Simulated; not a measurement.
A plane-wave DFT run (scalar-relativistic PAW potentials unless the input names others): input and command.

```yaml
crystal:
  lattice:
    - [0.0, 4.0194861433, 4.0194861433]
    - [4.0194861433, 0.0, 4.0194861433]
    - [4.0194861433, 4.0194861433, 0.0]
  atoms:
    - { symbol: K, position: [0.25, 0.25, 0.25] }
    - { symbol: Ca, position: [0.75, 0.75, 0.75] }
    - { symbol: Hf, position: [0.0, 0.0, 0.0] }
    - { symbol: Sb, position: [0.5, 0.5, 0.5] }
    - { symbol: O, position: [0.7501217593, 0.2661463582, 0.2432767976] }
    - { symbol: O, position: [0.2432767976, 0.7404550849, 0.7501217593] }
    - { symbol: O, position: [0.7452884221, 0.7452884221, 0.2775811384] }
    - { symbol: O, position: [0.2547115779, 0.2547115779, 0.7356217477] }
    - { symbol: O, position: [0.2661463582, 0.7501217593, 0.2432767976] }
    - { symbol: O, position: [0.7404550849, 0.2432767976, 0.7501217593] }
basis:
  ecutwfc: 420
  ecutrho_ratio: 2
kpoints:
  mp_grid: { grid: [6, 6, 6] }
hamiltonian:
  xc: pbesol
scf:
  occupations: { method: gaussian, width: 0.05 }
  max_iter: 75
output:
  forces: true
  eigenvalues: true
  stress: true
```

```bash
dft run input.yaml --threads 2 --pin off --max-ram 5120MiB --backend cpu --events-out ev --progress --plain --runs-dir out
```

Abridged log:
```
Basis set: ecut = 420 eV, 2637 PW (Γ), exchange–correlation on 64×64×64 points (8 copies of the dense FFT grid, shifted against one another)
Bands: 58, of which v1, the nominal top of the filled ones, is band 48 counted from 1 (47 counted from 0)
Symmetry: 2 space group operations
k-points: 68 of 216 (time reversal used)
SCF iter   1: F=—  HF=-28690.679228 eV  |F-HF|=—  |Δ(HF+E_count)|=         —  Δρ=1.67e-2  dr2=3.05e-1  ethr=1.77e-3  ⟨swp⟩=8.2  Hψ=18060  notcnv=0  defer=4
SCF iter   2: F=—  HF=-28690.601578 eV  |F-HF|=—  |Δ(HF+E_count)|=   7.76e-2  Δρ=3.26e-3  dr2=6.85e-3  ethr=3.18e-4  ⟨swp⟩=2.9  Hψ=7658  notcnv=0  defer=152
SCF iter   3: F=—  HF=-28690.600100 eV  |F-HF|=—  |Δ(HF+E_count)|=   1.48e-3  Δρ=1.32e-3  dr2=1.62e-3  ethr=7.14e-6  ⟨swp⟩=2.0  Hψ=5887  notcnv=0  defer=84
automatic band count: iteration 3 solves 57 bands in place of 58: the levels show a gap, and the empty bands left out lie too high to hold charge; the band table lists the bands solved (type scf.n_extra_bands for more)
SCF iter   4: F=—  HF=-28690.600130 eV  |F-HF|=—  |Δ(HF+E_count)|=   3.02e-5  Δρ=4.42e-4  dr2=2.32e-4  ethr=1.69e-6  ⟨swp⟩=2.0  Hψ=5832  notcnv=0  defer=84
SCF iter   5: F=—  HF=-28690.599999 eV  |F-HF|=—  |Δ(HF+E_count)|=   1.31e-4  Δρ=1.47e-4  dr2=2.76e-5  ethr=2.42e-7  ⟨swp⟩=2.0  Hψ=6527  notcnv=0  defer=84
SCF iter   6: F=—  HF=-28690.600075 eV  |F-HF|=—  |Δ(HF+E_count)|=   7.61e-5  Δρ=3.21e-5  dr2=1.74e-6  ethr=2.87e-8  ⟨swp⟩=2.0  Hψ=5633  notcnv=0  defer=84
SCF iter   7: F=-28690.600076 eV  HF=-28690.600076 eV  |F-HF|=9.86e-9  |Δ(HF+E_count)|=   8.41e-7  Δρ=6.74e-6  dr2=7.57e-8  ethr=1.04e-10  ⟨swp⟩=6.5  Hψ=19363  notcnv=0
SCF 1 converged in 7 iterations: F = -28690.600076 eV  dr2 = 7.57e-8
SCF converged after 7 iterations
Free energy (F): -28690.600076 eV
Harris-Foulkes:  -28690.600076 eV  (|F-HF|=9.86e-9)
Internal energy: -28690.600076 eV  (E = F + TS)
E sigma→0 (E₀):  -28690.600076 eV
Fermi energy:    11.269417 eV
--- Forces (eV/Å), atoms counted from 1 ---
  atom   1  K     -0.00050196    -0.00050196    -0.00101626
  atom   2  Ca     0.00426335     0.00426335    -0.00129777
  atom   3  Hf    -0.00002044    -0.00002044     0.00290436
  atom   4  Sb     0.00144721     0.00144721     0.02709777
  atom   5  O      0.00444188    -0.03282809     0.11325818
  atom   6  O     -0.00874888    -0.04449519    -0.11115635
  atom   7  O      0.14391845     0.14391845    -0.02629059
  atom   8  O     -0.06748691    -0.06748691    -0.00556361
  atom   9  O     -0.03282809     0.00444188     0.11325818
  atom  10  O     -0.04449519    -0.00874888    -0.11115635
--- Stress (GPa, compression-positive) ---
        0.291673      -0.042581       0.000668
       -0.042581       0.291673       0.000668
        0.000668       0.000668       0.151745
  P = ⅓ Tr σ = 0.2450 GPa (2.450 kbar)
```

Question: What is wrong with this input?

Answer: The fault is a density cutoff too low for products of the waves, which reach up to 4 times the waves' cutoff (basis.ecutrho_ratio: not typed → 2, the first being the value of the sound run). Setting it back cures it. The log, from which this was withheld above, says: «Warning: basis.ecutrho_ratio = 2 (ecutrho = 840 eV) is below the records' recommended 1680 eV» «settings of this run that can trade accuracy for cost: basis.ecutrho_ratio < 4. Do not mix this run's numbers with those of runs without the same settings; the input reference describes each key» The run converged all the same, with an energy at zero smearing 2.66 meV/atom below the reference's, pressure 0.25 GPa, largest force 0.205 eV/Å, gap on the mesh 3.58 eV, so convergence alone doesn't show that an input is right. A reference run from the same start on usual settings converged with pressure -0.22 GPa, largest force 0.205 eV/Å, gap on the mesh 3.57 eV.

Time: 27 s on 2 threads of Arm Neoverse V1, on a shared host, peak memory 0.62 GiB.